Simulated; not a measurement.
Input deck for the program, then the block of the output on the nuclei.

The cell is an entry of the Crystallography Open Database (COD), relaxed with PBE at fixed cell and then changed (volume scaled by 0.96, ions relaxed).

```yaml
crystal:
  lattice:
    - [-1.5783757276, 1.5783757276, 3.8773786233]
    - [1.5783757276, -1.5783757276, 3.8773786233]
    - [1.5783757276, 1.5783757276, -3.8773786233]
  atoms:
    - { symbol: Si, position: [0.3349327296, 0.3349327296, 0.0] }
    - { symbol: Si, position: [0.6650672704, 0.6650672704, 0.0] }
    - { symbol: Mo, position: [0.0, 0.0, 0.0] }
kpoints:
  mp_grid: { grid: [20, 20, 20] }
scf:
  occupations: { method: fermi_dirac, width: 0.05 }
hamiltonian:
  xc: pbe
  pseudopotentials: { kind: paw }
output:
  forces: true
  stress: true
  populations: true
  efg: { quadrupole_moments_barn: { Mo: -0.022 }, contact_densities: true }
relax:
  f_tol: 0.02
  max_steps: 60
```

```sh
dft run input.yaml --threads 1 --pin off --max-ram 3072MiB --backend cpu --events-out ev --progress --plain --runs-dir out
```

The run relaxes the ions first, and the block belongs to the relaxed positions.

Of the output, the block on the nuclei alone is shown; the set-up, the SCF iterations, energies, forces and stress are cut.

```
--- PAW observables at the nuclei: V_zz in 10²¹ V/m², potentials from the cell's mean, atoms counted from 1 ---
  atom   1  Si V_zz =    -1.223114   η = 0.0000   by run symmetry: allowed
            electrostatic potential = -1369.161992 V   contact ρ = 12810.266895 e/Å³
  atom   2  Si V_zz =    -1.223114   η = 0.0000   by run symmetry: allowed
            electrostatic potential = -1369.161992 V   contact ρ = 12810.266895 e/Å³
  atom   3  Mo V_zz =    -6.338950   η = 0.0000   by run symmetry: allowed   C_q = +3.3721 MHz
            electrostatic potential = -6358.954415 V   contact ρ = 595249.934154 e/Å³
```

The relaxation (3 steps) took 46 s of wall time (46 s of CPU time) and 0.67 GiB at its peak, on 1 thread of Arm Neoverse V1 (aarch64; 8 cores open to the job, memory cap 3.0 GiB, no GPU), a shared host with a load of 0.5 a core.

The run finds no gap above 0.1 eV (a metal, or nearly one), so the gradients can move by 10 % or more with the k-mesh. Without spin–orbit coupling (the program notes it for Mo) the gradients can shift by some per cent, and by up to a factor of two, as the program warns. At this changed cell the PBE pressure is 12 GPa.
